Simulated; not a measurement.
Input:

Input:
```yaml
crystal:
  lattice:
    - [5.865466, 0.0, 0.0]
    - [0.0, 5.865466, 0.0]
    - [0.0, 0.0, 26.0]
  periodic: [true, true, false]
  atoms:
    - { symbol: Zr, position: [0.18301, 0.68301, 0.5] }
    - { symbol: Zr, position: [0.81699, 0.31699, 0.5] }
    - { symbol: Zr, position: [0.31699, 0.18301, 0.5] }
    - { symbol: Zr, position: [0.68301, 0.81699, 0.5] }
kpoints:
  mp_grid: { grid: [6, 6, 1] }
basis: { xc_grid: 2 }
hamiltonian:
  xc: pbe
  pseudopotentials: { kind: paw }
scf:
  occupations: { method: gaussian, width: 0.1 }
relax:
  f_tol: 0.02
  max_steps: 150
  cell: {}
output:
  eigenvalues: true
```

Output (shortened):

```
Pseudopotential: Zr, paw, valence charge 12
Functional definition: PBE
Crystal: 4 atoms, lattice volume = 894.496 Å³
Basis set: ecut = 420 eV, 17451 PW (Γ), exchange–correlation on 80×80×360 points (8 copies of the dense FFT grid, shifted against one another)
Bands: 29, of which v1, the nominal top of the filled ones, is band 24 counted from 1 (23 counted from 0)
Symmetry: 16 space group operations
Space group: P4/mbm (ITA 127), of the structure as read, at distance tolerance 9.6e-5 Å
k-points: 10 of 36
SCF iter   1: F=—  HF=-16726.937992 eV  |F-HF|=—  |Δ(HF+E_count)|=         —  Δρ=2.29e-3  dr2=2.60e-2  ethr=1.77e-3  ⟨swp⟩=11.1  Hψ=1671  notcnv=0
preconditioner: auto → LDOS
SCF iter   2: F=—  HF=-16726.949285 eV  |F-HF|=—  |Δ(HF+E_count)|=   1.13e-2  Δρ=6.38e-4  dr2=6.69e-3  ethr=5.41e-5  ⟨swp⟩=3.8  Hψ=776  notcnv=0
SCF iter   3: F=—  HF=-16726.949322 eV  |F-HF|=—  |Δ(HF+E_count)|=   3.64e-5  Δρ=3.08e-4  dr2=1.17e-3  ethr=1.39e-5  ⟨swp⟩=3.4  Hψ=685  notcnv=0
SCF iter   4: F=—  HF=-16726.949374 eV  |F-HF|=—  |Δ(HF+E_count)|=   5.22e-5  Δρ=1.22e-4  dr2=1.84e-4  ethr=2.43e-6  ⟨swp⟩=3.2  Hψ=594  notcnv=0
SCF iter   5: F=—  HF=-16726.949469 eV  |F-HF|=—  |Δ(HF+E_count)|=   9.48e-5  Δρ=5.50e-5  dr2=4.69e-5  ethr=3.84e-7  ⟨swp⟩=3.7  Hψ=613  notcnv=0
SCF iter   6: F=—  HF=-16726.949320 eV  |F-HF|=—  |Δ(HF+E_count)|=   1.49e-4  Δρ=8.97e-6  dr2=1.83e-6  ethr=9.77e-8  ⟨swp⟩=3.2  Hψ=564  notcnv=0
SCF iter   7: F=—  HF=-16726.949321 eV  |F-HF|=—  |Δ(HF+E_count)|=   1.30e-6  Δρ=2.22e-6  dr2=1.02e-7  ethr=3.80e-9  ⟨swp⟩=4.3  Hψ=692  notcnv=0
SCF iter   8: F=-16726.949321 eV  HF=-16726.949321 eV  |F-HF|=1.71e-8  |Δ(HF+E_count)|=   8.25e-8  Δρ=8.16e-7  dr2=5.46e-9  ethr=2.08e-10  ⟨swp⟩=13.4  Hψ=1624  notcnv=0
SCF 1 converged in 8 iterations: F = -16726.949321 eV  dr2 = 5.46e-9
relax step   1: F+E_penalty+E_count = -16726.94932101 eV  Δ(F+E_penalty+E_count) = +0.000e0 eV  max|allowed force component| = 1.053e-1 eV/Å  Δτ_max = 0.0000 Å  P = -3.044 N/m  Ω = 894.496 Å³  fix = [c, alpha, beta]  reactions: c +0.000 N/m  (8 SCF iters, dr2 …
Crystal: 4 atoms, lattice volume = 823.848 Å³
Basis set: ecut = 420 eV, 16123 PW (Γ), exchange–correlation on 80×80×360 points (8 copies of the dense FFT grid, shifted against one another)
iter 1 solved again at ethr=3.40e-4 eV; its pass at ethr=3.10e-3 eV (dr2=1.63e-1 eV) is discarded
SCF iter   1: F=—  HF=-16727.306795 eV  |F-HF|=—  |Δ(HF+E_count)|=         —  Δρ=2.43e-3  dr2=1.68e-1  ethr=3.40e-4  ⟨swp⟩=2.5  Hψ=2300  notcnv=0
preconditioner: auto → LDOS
SCF iter   2: F=—  HF=-16727.262115 eV  |F-HF|=—  |Δ(HF+E_count)|=   4.47e-2  Δρ=1.39e-3  dr2=1.27e-2  ethr=3.40e-4  ⟨swp⟩=2.2  Hψ=420  notcnv=0
SCF iter   3: F=—  HF=-16727.269924 eV  |F-HF|=—  |Δ(HF+E_count)|=   7.81e-3  Δρ=3.78e-4  dr2=4.43e-3  ethr=2.64e-5  ⟨swp⟩=3.1  Hψ=552  notcnv=0
SCF iter   4: F=—  HF=-16727.270176 eV  |F-HF|=—  |Δ(HF+E_count)|=   2.52e-4  Δρ=1.46e-4  dr2=8.13e-4  ethr=9.23e-6  ⟨swp⟩=2.3  Hψ=389  notcnv=0
SCF iter   5: F=—  HF=-16727.270106 eV  |F-HF|=—  |Δ(HF+E_count)|=   7.04e-5  Δρ=3.26e-5  dr2=3.71e-5  ethr=1.69e-6  ⟨swp⟩=3.0  Hψ=436  notcnv=0
SCF iter   6: F=—  HF=-16727.269971 eV  |F-HF|=—  |Δ(HF+E_count)|=   1.35e-4  Δρ=9.10e-6  dr2=1.24e-6  ethr=7.73e-8  ⟨swp⟩=3.3  Hψ=529  notcnv=0
SCF iter   7: F=-16727.269973 eV  HF=-16727.269973 eV  |F-HF|=3.68e-7  |Δ(HF+E_count)|=   1.79e-6  Δρ=2.61e-6  dr2=4.40e-8  ethr=8.33e-10  ⟨swp⟩=15.2  Hψ=1812  notcnv=0
SCF 2 converged in 7 iterations: F = -16727.269973 eV  dr2 = 4.40e-8
relax step   2: F+E_penalty+E_count = -16727.26997334 eV  Δ(F+E_penalty+E_count) = -3.207e-1 eV  max|allowed force component| = 5.197e-2 eV/Å  Δτ_max = 0.0253 Å  P = -0.537 N/m  Ω = 823.848 Å³  energy of the carried Pulay correction = +7.850e-4 eV  fix = [c, …
Crystal: 4 atoms, lattice volume = 807.007 Å³
Basis set: ecut = 420 eV, 15843 PW (Γ), exchange–correlation on 80×80×360 points (8 copies of the dense FFT grid, shifted against one another)
iter 1 solved again at ethr=4.00e-5 eV; its pass at ethr=3.10e-3 eV (dr2=1.92e-2 eV) is discarded
SCF iter   1: F=—  HF=-16727.291551 eV  |F-HF|=—  |Δ(HF+E_count)|=         —  Δρ=1.18e-3  dr2=2.03e-2  ethr=4.00e-5  ⟨swp⟩=2.9  Hψ=2094  notcnv=0  defer=1
preconditioner: auto → LDOS
SCF iter   2: F=—  HF=-16727.287054 eV  |F-HF|=—  |Δ(HF+E_count)|=   4.50e-3  Δρ=5.94e-4  dr2=2.49e-3  ethr=4.00e-5  ⟨swp⟩=2.5  Hψ=558  notcnv=0
SCF iter   3: F=—  HF=-16727.286666 eV  |F-HF|=—  |Δ(HF+E_count)|=   3.88e-4  Δρ=1.93e-4  dr2=5.55e-4  ethr=5.20e-6  ⟨swp⟩=2.9  Hψ=598  notcnv=0
SCF iter   4: F=—  HF=-16727.286650 eV  |F-HF|=—  |Δ(HF+E_count)|=   1.60e-5  Δρ=6.70e-5  dr2=1.00e-4  ethr=1.16e-6  ⟨swp⟩=2.7  Hψ=541  notcnv=0
SCF iter   5: F=—  HF=-16727.286537 eV  |F-HF|=—  |Δ(HF+E_count)|=   1.13e-4  Δρ=2.06e-5  dr2=8.39e-6  ethr=2.08e-7  ⟨swp⟩=3.4  Hψ=579  notcnv=0
SCF iter   6: F=-16727.286542 eV  HF=-16727.286541 eV  |F-HF|=1.22e-6  |Δ(HF+E_count)|=   3.66e-6  Δρ=5.55e-6  dr2=3.84e-7  ethr=8.33e-10  ⟨swp⟩=12.8  Hψ=2077  notcnv=0
SCF 3 converged in 6 iterations: F = -16727.286542 eV  dr2 = 3.84e-7
relax step   3: F+E_penalty+E_count = -16727.28654179 eV  Δ(F+E_penalty+E_count) = -1.657e-2 eV  max|allowed force component| = 1.020e-2 eV/Å  Δτ_max = 0.0284 Å  P = -0.050 N/m  Ω = 807.007 Å³  energy of the carried Pulay correction = +9.818e-4 eV  fix = [c, …
Crystal: 4 atoms, lattice volume = 805.085 Å³
Basis set: ecut = 420 eV, 15771 PW (Γ), exchange–correlation on 80×80×360 points (8 copies of the dense FFT grid, shifted against one another)
iter 1 solved again at ethr=1.09e-6 eV; its pass at ethr=3.10e-3 eV (dr2=5.24e-4 eV) is discarded
SCF iter   1: F=—  HF=-16727.287081 eV  |F-HF|=—  |Δ(HF+E_count)|=         —  Δρ=2.14e-4  dr2=5.28e-4  ethr=1.09e-6  ⟨swp⟩=3.6  Hψ=1954  notcnv=0
preconditioner: auto → LDOS
SCF iter   2: F=—  HF=-16727.286973 eV  |F-HF|=—  |Δ(HF+E_count)|=   1.07e-4  Δρ=1.14e-4  dr2=8.75e-5  ethr=1.09e-6  ⟨swp⟩=2.5  Hψ=520  notcnv=0
SCF iter   3: F=—  HF=-16727.286963 eV  |F-HF|=—  |Δ(HF+E_count)|=   1.08e-5  Δρ=3.28e-5  dr2=1.38e-5  ethr=1.82e-7  ⟨swp⟩=3.1  Hψ=691  notcnv=0
SCF iter   4: F=—  HF=-16727.286971 eV  |F-HF|=—  |Δ(HF+E_count)|=   8.25e-6  Δρ=1.15e-5  dr2=2.10e-6  ethr=2.87e-8  ⟨swp⟩=2.7  Hψ=530  notcnv=0
SCF iter   5: F=—  HF=-16727.286839 eV  |F-HF|=—  |Δ(HF+E_count)|=   1.32e-4  Δρ=3.27e-6  dr2=1.67e-7  ethr=4.37e-9  ⟨swp⟩=3.4  Hψ=551  notcnv=0
SCF iter   6: F=—  HF=-16727.286839 eV  |F-HF|=—  |Δ(HF+E_count)|=   4.41e-7  Δρ=8.88e-7  dr2=8.65e-9  ethr=3.48e-10  ⟨swp⟩=4.2  Hψ=681  notcnv=0
SCF iter   7: F=-16727.286839 eV  HF=-16727.286839 eV  |F-HF|=1.87e-8  |Δ(HF+E_count)|=   3.46e-8  Δρ=3.67e-7  dr2=8.07e-10  ethr=1.31e-11  ⟨swp⟩=11.6  Hψ=1634  notcnv=0
SCF 4 converged in 7 iterations: F = -16727.286839 eV  dr2 = 8.07e-10
relax step   4: F+E_penalty+E_count = -16727.28683942 eV  Δ(F+E_penalty+E_count) = -2.976e-4 eV  max|allowed force component| = 3.215e-4 eV/Å  Δτ_max = 0.0057 Å  P = -0.003 N/m  Ω = 805.085 Å³  energy of the carried Pulay correction = +1.004e-3 eV  fix = [c, …
Crystal: 4 atoms, lattice volume = 805.085 Å³
iter 1 solved again at ethr=3.13e-7 eV; its pass at ethr=3.10e-3 eV (dr2=1.50e-4 eV) is discarded
SCF iter   1: F=—  HF=-16727.286094 eV  |F-HF|=—  |Δ(HF+E_count)|=         —  Δρ=3.41e-5  dr2=1.02e-6  ethr=3.13e-7  ⟨swp⟩=7.2  Hψ=3107  notcnv=0
preconditioner: auto → LDOS
SCF iter   2: F=—  HF=-16727.285986 eV  |F-HF|=—  |Δ(HF+E_count)|=   1.08e-4  Δρ=4.32e-6  dr2=9.83e-8  ethr=2.12e-9  ⟨swp⟩=4.2  Hψ=806  notcnv=0
SCF iter   3: F=—  HF=-16727.285986 eV  |F-HF|=—  |Δ(HF+E_count)|=   2.46e-9  Δρ=1.05e-6  dr2=7.51e-9  ethr=2.05e-10  ⟨swp⟩=3.2  Hψ=669  notcnv=0
SCF iter   4: F=—  HF=-16727.285986 eV  |F-HF|=—  |Δ(HF+E_count)|=   2.44e-8  Δρ=1.39e-7  dr2=2.07e-10  ethr=1.56e-11  ⟨swp⟩=4.0  Hψ=766  notcnv=0
SCF iter   5: F=—  HF=-16727.285986 eV  |F-HF|=—  |Δ(HF+E_count)|=   2.21e-9  Δρ=6.23e-8  dr2=4.21e-11  ethr=1.00e-12  ⟨swp⟩=12.6  Hψ=1712  notcnv=0
SCF iter   6: F=-16727.285986 eV  HF=-16727.285986 eV  |F-HF|=2.76e-10  |Δ(HF+E_count)|=   1.64e-9  Δρ=2.34e-8  dr2=7.59e-12  ethr=1.00e-12  ⟨swp⟩=5.7  Hψ=1114  notcnv=0
SCF 5 converged in 6 iterations: F = -16727.285986 eV  dr2 = 7.59e-12
relax step   5: F+E_penalty+E_count = -16727.28598639 eV  Δ(F+E_penalty+E_count) = +8.530e-4 eV  max|allowed force component| = 2.716e-4 eV/Å  Δτ_max = 0.0000 Å  P = -0.004 N/m  Ω = 805.085 Å³  fix = [c, alpha, beta]  reactions: c +0.000 N/m  stress off …
basis re-selected at this cell: Δ(F+E_penalty+E_count) = +8.530e-4 eV, ΔP = -0.001 N/m vs the last step
the relaxation is at rest under the 16 symmetry operations that the run kept from its start: a minimum is not shown …
SCF converged after 6 iterations
Free energy (F): -16727.285986 eV
Harris-Foulkes:  -16727.285986 eV  (|F-HF|=2.76e-10)
Internal energy: -16727.226660 eV  (E = F + TS)
E sigma→0 (E₀):  -16727.256323 eV
Entropy (-TS):   -0.059326 eV (-14.832 meV/atom)
Fermi energy:    -4.125255 eV
--- Per-component energies (eV) ---
  E_band       = -1246.435456
  E_kinetic    = 1330.575855
  E_local      = -42151.559162  (includes V_loc(G=0)·N_el)
  E_nonlocal   = 329.762925
  E_hartree    = 20162.525288
  E_xc         = -640.406001
  E_vxc        = -755.426279  (∫ρ·V_xc dr)
  E_paw        = -11818.666986  (= ΣΔE_a)
  E_vpaw       = -324.839782  (= ΣTr[D̂ρ^β])
  E_aug_tail   = 0.000102  (compensation charges beyond the density's cutoff)
  E_ewald      = 16060.541318
  E_smearing   = -0.059326  (= −TS)
  E_closure    = 0.000000  (closes the sum)
  Σ components = -16727.285986   (vs F -16727.285986, Δ=0.00e0)
  [band-id]    e_kinetic+e_local+e_nonlocal+2·e_hartree+e_vxc+e_vpaw+e_augmentation_tail = -1246.435763   (vs E_band -1246.435456, Δ=-3.07e-4)
--- Forces (eV/Å), atoms counted from 1 ---
  atom   1  Zr    -0.00027164    -0.00027164     0.00000000
  atom   2  Zr     0.00027164     0.00027164     0.00000000
  atom   3  Zr     0.00027164    -0.00027164     0.00000000
  atom   4  Zr    -0.00027164     0.00027164     0.00000000
  max |Σ_I F_I| component: 2.78e-17 eV/Å
--- 2D stress c σ (N/m, compression-positive) ---
       -0.004182       0.000000       0.000000
        0.000000      -0.004182       0.000000
        0.000000       0.000000       0.000000
  P = ½ c Tr σ = -0.0042 N/m
--- Band table (eV; the first three rows and the last of 10) ---
  k-point 0: bands = ["-52.9477", "-52.7178", "-52.7178", "-52.6359", "-31.6996", "-31.4161", "-31.2604", "-31.2604", "-31.1017", "-30.8753", "-30.8753", "-30.7989", "-30.4914", "-30.2056", "-30.0877", "-30.0877", "-7.8701", "-5.6984", "-5.5346", "-5.2670", …
  k-point 1: bands = ["-52.9341", "-52.7372", "-52.7108", "-52.6377", "-31.6821", "-31.3834", "-31.3132", "-31.1422", "-31.0883", "-30.8945", "-30.8687", "-30.8003", "-30.4823", "-30.2697", "-30.1502", "-30.1016", "-7.6436", "-6.0804", "-5.4536", "-5.4118", …
  k-point 2: bands = ["-52.8963", "-52.7845", "-52.6923", "-52.6483", "-31.6383", "-31.4317", "-31.2072", "-31.0510", "-30.9410", "-30.8937", "-30.8512", "-30.8098", "-30.6235", "-30.3452", "-30.2737", "-30.1428", "-7.0461", "-6.1402", "-5.7841", "-5.2524", …
  k-point 9: bands = ["-52.7919", "-52.7919", "-52.7206", "-52.7206", "-31.1093", "-31.1093", "-31.1092", "-31.1092", "-30.9483", "-30.9483", "-30.8799", "-30.8799", "-30.7930", "-30.7930", "-30.3040", "-30.3040", "-5.9405", "-5.9405", "-5.5022", "-5.5022", …
--- Relaxed structure (4 steps of the walk, 4 accepted, 1 SCFs on fresh bases) ---
  F+E_penalty+E_count = -16727.28598639 eV   max|allowed force component| = 2.716e-4 eV/Å   (the final SCF, on the basis selected at the relaxed cell)
  cell:  # Å, volume = 805.0847 Å³
    - [5.564601935484605, 0.0, 0.0]
    - [0.0, 5.564601935484605, 0.0]
    - [0.0, 0.0, 26.0]
  atoms:
    - { symbol: Zr, position: [0.18407810532609592, 0.6840781053260957, 0.49999999999999994] }
    - { symbol: Zr, position: [0.8159218946739041, 0.3159218946739041, 0.49999999999999994] }
    - { symbol: Zr, position: [0.3159218946739041, 0.18407810532609592, 0.49999999999999994] }
    - { symbol: Zr, position: [0.6840781053260957, 0.8159218946739041, 0.49999999999999994] }
```

Cost: around 2.9 core-minutes (rough) on shared cores.

The layer was typed in or built on a layer type; whether it exists free-standing was not checked. It is flat by the symmetry kept. The cell was relaxed with PBE under the symmetry of its start; whether a distortion lowers the energy is not shown. The run is not spin-polarised. Scalar-relativistic: spin–orbit coupling is off unless named, which matters more the heavier the elements.

Potentials: the later of the program's two PAW sets.

The program is a plane-wave DFT code.
